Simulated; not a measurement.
According to the unnamed program at the PBE+D3(BJ) level (PAW), Si₂MoN₄ in the hexagonal phase (P6_3/mmc; Mo on 2c, N on 4f, Si on 4f, N on 4e) relaxes to a = 2.892 Å, c = 20.666 Å. Mo has 6 nearest neighbours from 2.08 Å (trigonal prismatic); Si has 4 nearest neighbours from 1.74 Å (tetrahedral); N on 4e has 3 nearest neighbours from 1.75 Å (trigonal pyramidal). Its formation energy from the elements is -0.97 eV/atom, with no fitted shifts.

The Kohn–Sham gap is 1.72 eV (indirect). The valence maximum lies at Γ and the conduction minimum at H (2 equivalent valleys). Gap from PBE+D3(BJ) with spin–orbit coupling: 1.72 eV. The hole mass is 1.2, 1.2, 1.3 mₑ (principal values). The magnetic state found is non-magnetic (starting moments vanished).

The start of the workflow was typed in or built on a structure type; neither database checked (COD, Materials Project) lists it. Whether it is the stable phase at ambient conditions was not checked. The PBE+D3(BJ) relaxation kept the symmetry of its start; its stability against distortions is not shown here. The workflow began spin-polarised and lost its moments. The references are the lowest solids computed at this level, not always the standard phases (solids in place of the gases). Spin–orbit coupling is left out wherever it is not named.

Potentials: the earlier of the program's two PAW sets.
